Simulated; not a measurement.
## SrLaBr₅ — ⁸⁷Sr nuclear quadrupole resonance

Cell: a computed structure from the Materials Project (it need not be an observed phase), atoms as given.

Space group P2_1/m (No. 11); a = 7.9644, b = 4.4117, c = 13.9659 Å, β = 93.31°.

```csv
site,Wyckoff,site symmetry,x,y,z
Sr,2e,m,0.4570,0.2500,0.6469
La,2e,m,0.0496,0.7500,0.8398
Br5,2e,m,0.0466,0.2500,0.6854
Br6,2e,m,0.1487,0.7500,0.0646
Br7,2e,m,0.3031,0.7500,0.5218
Br8,2e,m,0.3259,0.2500,0.8784
Br9,2e,m,0.3169,0.2500,0.2608
```

One atom of each set is listed.

Method: Kohn–Sham DFT, r2SCAN, plane waves and PAW, scalar-relativistic, 500 eV cutoff, Γ-centred 4×6×2 k-points, Fermi–Dirac smearing 0.02 eV.

⁸⁷Sr: I = 9/2, Q = 305.0 mb (year-2017 value). Static lattice, zero field.

(1) The simulated lines lie at 1.79, 1.81, 2.82, 3.60, 3.82 MHz. What are |C_Q|, η and |V_zz| at Sr?

## Answers

(1) For I = 9/2 and η = 0 the lines are |C_Q|/24 times 1, 2, 3 and 4; η shifts the lowest up most. At large η the states mix, and weaker lines appear at sums of the main ones; lines under 5 % of the strongest are left out. Here |C_Q| = 23.2 MHz, η = 0.39 and |V_zz| = 3.15 × 10²¹ V/m². The calculation gives V_zz positive; the lines don't show the sign. The site has 7 Br at 3.03–3.46 Å.

Without spin–orbit coupling (the program notes it for Sr) the gradients can shift by some per cent, and by up to a factor of two, as the program warns.

Hardware: 1 thread of Arm Neoverse V2 (aarch64; 8 cores open to the job, memory cap 2.5 GiB, no GPU), a shared host with a load of 0.2 a core. Wall time 2.1 min, CPU time 2.1 min, peak memory 2 GiB.
